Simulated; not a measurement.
CuCl (zinc blende), relaxed with r²SCAN (plane waves, PAW): a = b = c = 5.357 Å, α = β = γ = 90.00°.

| Property | Value |
|---|---|
| gap (eV) | 0.96 |
| ΔH_f (eV/atom) | -0.50 |
| B₀ by P(V) fit (GPa) | 56.9 |
| K_Hill (GPa) | 56.8 |
| G_Hill (GPa) | 9.2 |
| ε∞ | 4.50 |
| electron conductivity mass (mₑ) | 0.27 |
| Θ_D (K) | 185 |

Question: The same phase is relaxed and computed with PBEsol in the same code. What are the cell and these values now?

Answer: a = b = c = 5.2899 Å, α = β = γ = 90.00°.

* **gap (eV)**: 0.55
* **ΔH_f (eV/atom)**: -0.37
* **B₀ by P(V) fit (GPa)**: 62.9
* **K_Hill (GPa)**: 62.9
* **G_Hill (GPa)**: 11.0
* **ε∞**: 5.59
* **electron conductivity mass (mₑ)**: 0.20
* **Θ_D (K)**: 201

All cells were relaxed under the symmetry of their starts (and spin orders); stability against distortions was not tested throughout. Named crystals with no word on spin ran without spin polarisation.

Potentials: the earlier of the program's two PAW sets. The files were generated under PBE; for other functionals the program regenerates the frozen cores, and for LDA and PBEsol the local potential too.

The program is a plane-wave DFT code.

Formation energies count from the lowest solids of the elements computed at the same level, not from gases.
